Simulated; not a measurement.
Free-standing sheets of SrO, P-3m1 layer and BaTe, square layer are relaxed with PBE (plane waves, PAW). Aligned at the vacuum level, what band offsets and what type of junction result?

SrO: VBM -3.30, CBM -1.31 eV; BaTe: VBM -4.32, CBM -2.54 eV. Valence offset 1.02 eV (SrO higher), conduction offset 1.22 eV (BaTe lower): type II (staggered).

Natural alignment of Kohn–Sham levels: no interface dipole, strain or quasiparticle shift.

All cells were relaxed under the symmetry of their starts (and spin orders); stability against distortions was not tested throughout. Scalar-relativistic: spin–orbit coupling is off unless named, which matters more the heavier the elements. Constructed layers (a layer type filled with these elements): SrO, P-3m1 layer; BaTe, square layer.

Potentials: the later of the program's two PAW sets.

Edges and masses are those of Kohn–Sham bands, whose gap is no quasiparticle gap.
